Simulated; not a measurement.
# Sr2Mg3H10: Coordination and Mg-25 quadrupole coupling

Cell: a computed structure from the Materials Project (it need not be an observed phase), taken as it stands.

```xyz
30
Lattice="8.7658 -2.8506 0.0000 8.7658 2.8506 0.0000 -2.7082 0.0000 6.9779" Properties=species:S:1:pos:R:3 pbc="T T T"
Sr   11.7622    0.0000    2.1714
Sr    3.0613    0.0000    4.8065
Sr    8.8604    0.0000    5.0293
Sr    5.9630    0.0000    1.9486
Mg   14.7097    0.0000    3.8628
Mg    0.1137    0.0000    3.1150
Mg   11.8223    0.0000    6.8515
Mg    3.0011    0.0000    0.1264
Mg    8.7658    1.3811    0.0000
Mg    8.7658   -1.3811    0.0000
H     4.1440    1.2956    6.7981
H     4.1440   -1.2956    6.7981
H    10.6794   -1.2956    0.1797
H    10.6794    1.2956    0.1797
H     4.6650    1.4514    3.6002
H     4.6650   -1.4514    3.6002
H    10.1584   -1.4514    3.3777
H    10.1584    1.4514    3.3777
H    14.9236    0.0000    5.7417
H    -0.1002    0.0000    1.2362
H    14.4530    0.0000    1.8008
H     0.3704    0.0000    5.1771
H    11.4393    0.0000    4.9864
H     3.3841    0.0000    1.9915
H     6.2824    0.0000    5.6582
H     8.5411    0.0000    1.3196
H     7.4117    1.5336    3.4889
H     7.4117   -1.5336    3.4889
H     4.3829    1.4253    0.0000
H     4.3829   -1.4253    0.0000
```

Atom numbers follow the list; atoms alike are taken as one site, whose name carries the number of the first.

The numbers come from a DFT calculation (r2SCAN, plane waves and PAW, scalar-relativistic, 500 eV cutoff, Γ-centred 5×5×4 k-points, Fermi–Dirac smearing 0.02 eV).

Q(Mg-25) = 199.4 mb.

(1) Order the Mg environments from the weakest to the strongest quadrupole coupling.
A. Mg9: 6 H at 1.92 Å
B. Mg7: 6 H at 1.90–1.99 Å
C. Mg5: 6 H at 1.89–2.08 Å

## Answers

(1) A (2.60 MHz, η = 0.77), C (3.34 MHz, η = 0.07), B (4.71 MHz, η = 0.59).

Like point charges on the first shell alone (each adding as 1/d³) would give another order (Mg5 < Mg9 < Mg7): the covalent part of each bond and the atoms beyond the first shell count as well.

The run behind this (30 atoms in its input) took 2.4 min of wall time on one thread of Intel Xeon Platinum 8259CL (Skylake/Cascade Lake). Command: `dft run input.yaml --threads 1 --pin off --max-ram 2560MiB --backend cpu --events-out ev --progress --plain --runs-dir out`. The host was shared, and the program was a development build.
